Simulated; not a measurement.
Zone-centre modes in TlSbO₃

All numbers below come from DFT PBE+D3(BJ), scalar-relativistic, plane waves, PAW. Cutoff 420 eV, Γ-centred 6×6×6 k-points, Gaussian smearing of 0.05 eV. Spin–orbit coupling is left out, which can shift energies with elements as heavy as these. No spin polarisation.

The undisturbed cell (relaxed at this level; it needn't be the usual structure):

```
Tl Sb O
1.0
     2.69508    1.55600    7.13140
    -2.69508    1.55600    7.13140
     0.00000   -3.11201    7.13140
Tl Sb O
2 2 6
Direct
  0.62355 0.62355 0.62355
  0.37645 0.37645 0.37645
  0.83355 0.83355 0.83355
  0.16645 0.16645 0.16645
  0.83041 0.44747 0.06366
  0.44747 0.06366 0.83041
  0.06366 0.83041 0.44747
  0.16959 0.55253 0.93634
  0.93634 0.16959 0.55253
  0.55253 0.93634 0.16959
```

Harmonic modes by finite displacements of 0.02 Å, without the LO–TO term.

Problem. At this geometry, is the structure stable against these modes?

Solution. Yes: no mode is imaginary beyond 10 cm⁻¹, and only the three translations lie near zero.

Problem. List the wavenumbers in cm⁻¹.

Solution. 0, 0, 0, 57, 57, 71, 71, 78, 84, 141, 183, 183, 244, 251, 279, 279, 292, 292, 465, 465, 467, 467, 506, 506, 535, 561, 607, 607, 608, 615.

Cost: 1 run of about 14 core-minutes, on Arm Neoverse V2 (shared hosts).